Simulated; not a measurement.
**How much energy warms a nanoscale cell?**

The energy that a pulse needs to warm a small volume, and the thermal time constant, scale with heat capacity per volume.

The reference row is sapphire. A cube of 50 nm edge is warmed by 50 K from 300 K, with the heat capacity held at its 300 K value. All rows have a gap.

### Data

Computed with a plane-wave PAW program. C_V, highest phonon, zero-point energy, vibrational entropy: PBE, harmonic phonons over the whole zone; volume per atom: PBE, relaxed cell. The D3 dispersion term is added in values of the rows CdI2.

Model: share of the Dulong–Petit value = C_V/24.94; C per volume = C_V/(0.6022 V); energy = C per volume × edge³ × ΔT, with 1 nm³ = 10⁻²¹ cm³.

| crystal | C_V at 300 K (J/(K·mol of atoms)) | V (Å³/atom) | highest phonon (cm⁻¹) | zero-point energy (meV/atom) | vibrational entropy at 300 K (J/(K·mol of atoms)) | share of 3R (%) | C per volume (J/(K·cm³)) | energy (fJ) |
|---|---|---|---|---|---|---|---|---|
| LiNbO3 | 19.3 | 10.90 | 858 | 66 | 18.6 | 77 | 2.940 | 18 |
| Li2O (anti-fluorite) | 17.8 | 8.25 | 714 | 78 | 13.1 | 71 | 3.583 | 22 |
| sapphire (α-Al2O3), reference | 16.4 | 8.76 | 862 | 88 | 11.2 | 66 | 3.109 | 19 |
| CdI2 (CdI2 type) | 24.6 | 35.46 | 147 | 14 | 52.5 | 99 | 1.152 | 7.2 |

Spin–orbit coupling is left out unless named.

### Worked example

Worked for Li2O:

- share of 3R: 100 × 17.8/24.94 = 71 %
- heat capacity per volume: 17.8/(0.6022 × 8.25) = 3.583 J/(K·cm³)
- energy: 3.583 × 50³ × 50 × 10⁻⁶ = 22 fJ

Arithmetic for sapphire:

share of 3R: 100 × 16.4/24.94 = 66 %; heat capacity per volume: 16.4/(0.6022 × 8.76) = 3.109 J/(K·cm³); energy: 3.109 × 50³ × 50 × 10⁻⁶ = 19 fJ.

### Result

In order of heat capacity per volume, lowest first: CdI2 (1.152 ± 0.062), LiNbO3 (2.940 ± 0.16) ≈ sapphire (3.109 ± 0.17), Li2O (3.583 ± 0.19). The ± follows from allowances picked for this note (C_V 2 %, volume per atom 4 %, 3 % for the model), carried to first order and added in quadrature; ≈ joins neighbours closer than their two ± added in quadrature. On this figure 1 of 3 candidates do clearly better than the reference.

### Caveats

Constant-volume harmonic values; C_P is higher, by little in stiff crystals and by several percent in soft ones. Where several phases of a formula are at hand, those over 0.1 eV/atom above the lowest were not drawn (by r²SCAN where it compared them, else by the largest value; a layered or molecular lowest phase counts only with a dispersion term); other phases could lie lower still. Rows are perfect crystals in the structures named, stable or not; films, defects and interfaces will differ. The rows are a sample and no shortlist: familiar crystals first, some related and some not, whatever their agreement with measurement; tables with many equal figures were not kept. Limits of the draw: crystals with a gap; no unfamiliar magnets, and cubic perovskites only if shown or known to be stable. As a rule kept out of such tables: 4f compounds, open-shell compounds run without a Hubbard term, cells found unstable in the tests at hand, cells close to a higher symmetry, and runs set to a pressure or over 12 % in volume from the crystal's fullest run.
